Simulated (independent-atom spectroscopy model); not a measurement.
# CuBiTeO: ion backscattering

Material: CuBiTeO, density 8.707 g/cm³ (from a DFT-relaxed cell). Calculated for a thin film: kinematic factor at the mean atomic weight, Rutherford cross section in the laboratory frame with L'Ecuyer screening, area = atoms × cross section. Energy loss, isotope splitting and nuclear resonances are left out, resolution is ideal, and atoms about as light as the ion give no peak.

Conditions: 0.1 MeV ¹H ions, scattering angle 150°.

| energy (keV) | assignment | relative intensity | kinematic factor | cross section (b/sr) |
| --- | --- | --- | --- | --- |
| 79.0 | O | 1.1 | 0.7903 | 9.38 |
| 94.3 | Cu | 14.2 | 0.9426 | 120 |
| 97.1 | Te | 43.2 | 0.9710 | 364 |
| 98.2 | Bi | 100.0 | 0.9822 | 843 |

Problem. How do the shares of the listed intensity compare with the atomic fractions?

Solution. Bi: 63.1 % of the intensity, 25.0 % of the atoms; Te: 27.2 % of the intensity, 25.0 % of the atoms; Cu: 9.0 % of the intensity, 25.0 % of the atoms; O: 0.7 % of the intensity, 25.0 % of the atoms. The Rutherford cross section grows roughly as Z².
